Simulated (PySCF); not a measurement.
**Data sheet of CH4Zn (SMILES [CH3][ZnH])**

**Molecular properties.** Dipole moment: 0.47 D (CAM-B3LYP/def2-TZVPD, PySCF) [1]. Dipole moment: 0.49 D (ωB97X/def2-TZVPD, PySCF) [1]. Highest occupied level: -8.88 eV (CAM-B3LYP/def2-TZVPD, PySCF) [1]. Highest occupied level: -9.89 eV (ωB97X/def2-TZVPD, PySCF) [1]. Mean static polarisability: 40.6 bohr³ (CAM-B3LYP/def2-TZVPD, PySCF) [1]. Mean static polarisability: 40.3 bohr³ (ωB97X/def2-TZVPD, PySCF) [1]. Orbital gap: 9.09 eV (CAM-B3LYP/def2-TZVPD, PySCF) [1]. Orbital gap: 10.95 eV (ωB97X/def2-TZVPD, PySCF) [1].

[1] gas phase, geometry PBE0-D3(BJ)/def2-TZVP.

Read each number with its level of theory.
